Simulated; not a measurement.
## GdP₅

**The experiment.** The Crystallography Open Database holds a cell as deposited of monoclinic GdP5 (space group P2_1/m), temperature not stated (1976): axes, shortest first, 4.928, 5.370, 9.446 Å, 20.33 Å³/atom.

Level of theory: DFT, PBE, scalar-relativistic, collinear spin; plane waves to 420 eV with PAW datasets, Γ-centred 6×4×6 mesh, 0.05 eV Gaussian smearing. The datasets are the program's generated set soft_2.

```
CELL_PARAMETERS angstrom
4.97419 0.00000 0.00921
0.00000 9.49724 0.00000
-1.17077 0.00000 5.27057
ATOMIC_POSITIONS crystal
Gd 0.00787 0.25000 0.34995
Gd 0.99213 0.75000 0.65005
P 0.27964 0.25000 0.89837
P 0.72036 0.75000 0.10163
P 0.38322 0.59209 0.04398
P 0.61678 0.09209 0.95602
P 0.61678 0.40791 0.95602
P 0.38322 0.90791 0.04398
P 0.28749 0.53016 0.40368
P 0.71251 0.03016 0.59632
P 0.71251 0.46984 0.59632
P 0.28749 0.96984 0.40368
```

The chain of runs began from a cell as deposited in COD, expanded in volume.

Magnetic state: ferromagnetic, site spin moments Gd 6.95 μB.

The geometry was relaxed with PBE and stays fixed; the gap of the first row includes a band path, the others are on their meshes. A negative pressure means that the level wants a smaller cell.

| level | k-mesh | gap (eV) | P (GPa) | largest spin moment (μB) | f electrons (Löwdin) | rough cost (core-min) |
| --- | --- | --- | --- | --- | --- | --- |
| PBE | 6×4×6 | 0.01 | 0.0 | 6.95 | 7.12 | – |
| LDA | 6×4×6 | metal | -4.7 | 6.93 | 7.13 | – |
| PBEsol | 6×4×6 | metal | -2.9 | 6.94 | 7.12 | – |

Give the gap, the largest spin moment and the pressure for r²SCAN (6×4×6, 500 eV).

Gap 0.18 eV, pressure -0.8 GPa, largest spin moment 7.03 μB; cost of the order of 4 core-minutes.

What do the gap, the largest spin moment and the pressure become under PBE with spin–orbit coupling, moments started along [001] (6×4×6)?

Gap 0.02 eV (close to the smearing width), pressure 0.0 GPa, largest spin moment 6.61 μB; cost about 17 core-minutes. On the Gd 4f shell the spin moment is 6.82 μB and the orbital moment 0.08 μB, parallel to it, 6.90 μB net (projected on atomic orbitals, along the moments' axis).

**Why the levels differ.**

To first order a pressure P at this geometry moves the equilibrium volume by ΔV/V ≈ P/B0, with B0 = 54 GPa from PBE's equation of state: r²SCAN −0.80/54.5 = −1.5 %, about 20.5 Å³/atom; PBEsol −2.94/54.5 = −5.4 %, about 19.6 Å³/atom; LDA −4.67/54.5 = −8.6 %, about 19.0 Å³/atom (from 20.76). These are estimates, not relaxations, and those over 6 % overshoot where the cell shrinks, since it stiffens.

The database's cell has 20.33 Å³/atom; among these estimates r²SCAN comes closest.

The pressures rise from LDA over PBEsol to PBE. The gradient terms favour an uneven density and so weaken the binding; PBEsol's are smaller than PBE's, and LDA has none.

**Comparison.** The computed cell (4.974, 5.399, 9.497 Å, 20.76 Å³/atom) differs from the database's by +2.1 % in volume, about +0.7 % in length. PBE usually overestimates volumes by a few per cent. The static lattice also lacks zero-point motion and thermal expansion, roughly 1.1 to 2.7 % in volume at 300 K (room temperature assumed) by Grüneisen's rule, γ·3k_BT/(B0·V0) with γ of 1 to 2.5, so its own overestimate is larger than the figure.

Site moments are integrated over atomic spheres, and over Gaussian weights of 0.5 Å with spin–orbit coupling, which catches less, so rows with and without it don't compare exactly; the coupling itself also lowers spin moments.

Semilocal functionals without a U place occupied f levels too high and empty ones too low, so gaps that touch them come out too small. The run wasn't fully tested for a lower electronic state.

Gaps under 0.15 eV aren't resolved from a metal at this smearing.

Levels after the first row that show no cost went on from its state.

Pressures are a third of the stress tensor's trace; costs are rough, on shared cores (Intel(R) Xeon(R) Platinum 8488C (Sapphire Rapids)).
